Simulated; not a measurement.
A starting guess for ZnPt:

```yaml
crystal:
  lattice:
    - [2.86400, 0.00000, 0.00000]
    - [0.00000, 2.86400, 0.00000]
    - [0.00000, 0.00000, 3.51000]
  atoms:
    - { symbol: Pt, position: [0.00000, 0.00000, 0.00000] }
    - { symbol: Zn, position: [0.50000, 0.50000, 0.50000] }
```

Q: What pressure does r²SCAN (plane waves, PAW) find here?

A: -3.3 GPa.

Q: Cell and atoms are relaxed under the start's symmetry. What changes?

A: The volume shrinks by 1.7 % and the energy changes by -3 meV/atom; space group P4/mmm. Structure at the end of this first relaxation, on a coarse k-mesh:
```yaml
crystal:
  lattice:
    - [2.85729, 0.00000, 0.00000]
    - [0.00000, 2.85729, 0.00000]
    - [0.00000, 0.00000, 3.46484]
  atoms:
    - { symbol: Pt, position: [0.00000, 0.00000, 0.00000] }
    - { symbol: Zn, position: [0.50000, 0.50000, 0.50000] }
```

The workflow started from an entry of the Crystallography Open Database (COD). Its standing as an ambient phase is unchecked. Symmetry was held in the r²SCAN relaxation; its stability against distortions is not shown here. No spin polarisation was allowed. Scalar-relativistic: spin–orbit coupling is off unless named, which matters more the heavier the elements.

Potentials: the later of the program's two PAW sets.
